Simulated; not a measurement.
With plane-wave PAW LDA, InGaP2 in the trigonal phase (R3m; In on 3a, Ga on 3a, P on 3a, P on 3a) relaxes to a = 3.964 Å, c = 19.512 Å. In has 4 nearest neighbours from 2.47 Å (tetrahedral); Ga has 4 nearest neighbours from 2.33 Å (tetrahedral); P on 3a has 4 nearest neighbours from 2.33 Å (tetrahedral); P on 3a has 4 nearest neighbours from 2.40 Å (tetrahedral). Against the elements it lies at -0.28 eV/atom, with no fitted shifts.

It is gapped at this level: 0.68 eV (direct). The valence maximum lies at Γ and the conduction minimum at Γ. The electron mass is 0.073, 0.073, 0.12 mₑ (principal values).

The bulk modulus is 77.8 GPa. The relaxed-ion elastic constants in GPa are C11 = 138, C12 = 48.4, C13 = 42.9, C14 = -12.1, C33 = 158, C44 = 37.3. The elastic constants imply a Debye temperature near 355 K. Without the LO–TO term the highest mode at Γ lies at 360 cm^-1.

The workflow started from a Materials Project entry (that database holds measured and hypothetical structures alike); the Crystallography Open Database copy checked does not list it. With In and Ga taken as one species the cell has the higher symmetry F-43m, so it may be an ordered model of a mixed-site phase. Its standing as an ambient phase is unchecked. The cell was relaxed with LDA under the symmetry of its start; of distortions, only those at the zone centre were tested. The references are the lowest solids computed at this level, not always the standard phases. Scalar-relativistic: spin–orbit coupling is off unless named, which matters more the heavier the elements.

Potentials: the later of the program's two PAW sets.
